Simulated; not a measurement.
A: Si (diamond), a = 5.4442 Å, b = 5.4442 Å, c = 5.4442 Å, α = 90.00°, β = 90.00°, γ = 90.00°
B: CdTe (zinc blende), a = 6.5576 Å, b = 6.5576 Å, c = 6.5576 Å, α = 90.00°, β = 90.00°, γ = 90.00°
C: Mo (bcc, W type), a = b = c = 3.1506 Å, α = β = γ = 90.00°
D: hypothetical YSi (rock salt), a = 5.8342 Å, b = 5.8342 Å, c = 5.8342 Å, α = 90.00°, β = 90.00°, γ = 90.00°

Scan: energy over volume and axial ratio (atoms clamped). One method and one kind of scan serve all of them; meshes and ranges differ. All were relaxed with their symmetry unable to fall. Mo is run without spin polarisation. Spin-orbit coupling is left out. YSi is run without spin polarisation. YSi was placed on the rocksalt prototype; in this space group it isn't among the measured cells at hand, so it is a hypothetical phase, unless it forms under other conditions.

Question: Rank these by shear modulus C′ = (C11 − C12)/2 (fitted) (highest first), as r2SCAN (plane waves to 500 eV, PAW, scalar-relativistic) gives it.

Answer: C (156 GPa), D (72 GPa), A (53 GPa), B (8 GPa)

(Under strain, the slope of the energy per volume gives the stress and its curvature an elastic modulus.)
